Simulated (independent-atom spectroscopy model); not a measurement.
**X-ray reflectivity of Hf / WSe₂ / GaAs**

Model calculation of the specular X-ray reflectivity by Parratt recursion with Névot-Croce roughness and Henke factors; no beam divergence or background; θ is the grazing angle of incidence, not 2θ. Photon energy 6930.3 eV; layers from the top.

```
layer  density (g/cm³)  thickness (nm)  roughness of its top (nm)
   Hf            12.19            6.15                        0.9
 WSe₂             8.33            5.15                       0.24
 GaAs             5.32       substrate                       0.33
```

```
θ (°)  log₁₀ R
  0.1    -0.02
 0.15    -0.03
  0.2    -0.04
 0.25    -0.05
  0.3    -0.07
 0.35    -0.10
  0.4    -0.17
 0.45    -0.27
  0.5    -0.44
 0.55    -0.68
  0.6    -0.98
 0.65    -1.28
  0.7    -1.49
 0.75    -1.65
  0.8    -1.82
 0.85    -2.05
  0.9    -2.39
 0.95    -2.93
    1    -3.80
 1.05    -3.51
  1.1    -3.06
 1.15    -2.87
  1.2    -2.84
 1.25    -2.90
  1.3    -3.05
 1.35    -3.27
  1.4    -3.56
 1.45    -3.89
  1.5    -4.15
 1.55    -4.26
  1.6    -4.30
 1.65    -4.39
  1.7    -4.59
 1.75    -4.88
  1.8    -5.01
 1.85    -4.79
  1.9    -4.54
 1.95    -4.38
    2    -4.30
 2.05    -4.30
```

The reflectivity stays below one half from 0.5° on. Away from its ends the grid shows 2 minima deeper than 0.02 in log₁₀ R, and log₁₀ R is -4.3 at 2.05°.
